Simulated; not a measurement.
BP (wurtzite)

```xyz
4
Lattice="3.1908 0.0000 0.0000 -1.5954 2.7633 0.0000 0.0000 0.0000 5.2957" Properties=species:S:1:pos:R:3 pbc="T T T"
B      1.5954     0.9211     2.6501
B      0.0000     1.8422     0.0023
P      1.5954     0.9211     4.6315
P      0.0000     1.8422     1.9836
```

The relaxed cell is deformed in two ways at once: its volume V is scaled, and at that volume it is stretched along z (the c axis of the conventional cell) so that c/a changes. Fractional atomic positions are held.

Level of theory: r2SCAN (plane waves to 500 eV, PAW, scalar-relativistic). k mesh 12×12×6 (Γ-centred), Fermi-Dirac smearing 0.05 eV. Stress and pressure are positive under compression. As the atoms are clamped, bonds stretch with the cell, which overstates energies and stresses. BP was relaxed with its symmetry unable to fall. This structure of BP comes from the Materials Project and wasn't matched to a measured cell, so whether it has been observed is unchecked; the measured ambient cells at hand have space group No. 216.

Changes of σxx (GPa) from the point V/V₀ = 1.000, (c/a)/(c/a)₀ = 1.000 when one coordinate moves alone (two changes are said to add if the coupling is within 5 % of the smaller one, nearly so within 20 %):

```json
[
 {"point": "V/V₀ = 1.000, (c/a)/(c/a)₀ = 0.960", "change": "-6.30"},
 {"point": "V/V₀ = 1.000, (c/a)/(c/a)₀ = 0.973", "change": "-4.20"},
 {"point": "V/V₀ = 1.000, (c/a)/(c/a)₀ = 0.987", "change": "-2.10"},
 {"point": "V/V₀ = 0.960, (c/a)/(c/a)₀ = 1.000", "change": "7.45"},
 {"point": "V/V₀ = 0.973, (c/a)/(c/a)₀ = 1.000", "change": "4.81"},
 {"point": "V/V₀ = 0.987, (c/a)/(c/a)₀ = 1.000", "change": "2.33"},
 {"point": "V/V₀ = 1.013, (c/a)/(c/a)₀ = 1.000", "change": "-2.18"},
 {"point": "V/V₀ = 1.027, (c/a)/(c/a)₀ = 1.000", "change": "-4.23"},
 {"point": "V/V₀ = 1.040, (c/a)/(c/a)₀ = 1.000", "change": "-6.15"},
 {"point": "V/V₀ = 1.000, (c/a)/(c/a)₀ = 1.013", "change": "2.10"},
 {"point": "V/V₀ = 1.000, (c/a)/(c/a)₀ = 1.027", "change": "4.21"},
 {"point": "V/V₀ = 1.000, (c/a)/(c/a)₀ = 1.040", "change": "6.31"}
]
```

Q: Do the two effects add at V/V₀ = 1.013, (c/a)/(c/a)₀ = 1.027? Give the computed change.

A: The sum of the single changes is -2.18 + (4.21) = 2.03; the calculation gives 1.88, so the coupling contributes -0.15 (under 20 % of the smaller single change, nearly additive).

Q: What is the change at V/V₀ = 1.027, (c/a)/(c/a)₀ = 0.973, where both move, and how far is it from the sum?

A: The sum of the single changes is -4.23 + (-4.20) = -8.43; the calculation gives -8.15, so the coupling contributes 0.28 (under 20 % of the smaller single change, nearly additive).

Q: What is the change at V/V₀ = 1.040, (c/a)/(c/a)₀ = 0.987, where both move, and how far is it from the sum?

A: The sum of the single changes is -6.15 + (-2.10) = -8.25; the calculation gives -8.05, so the coupling contributes 0.20 (under 20 % of the smaller single change, nearly additive).

(Under strain, the slope of the energy per volume gives the stress and its curvature an elastic modulus.)
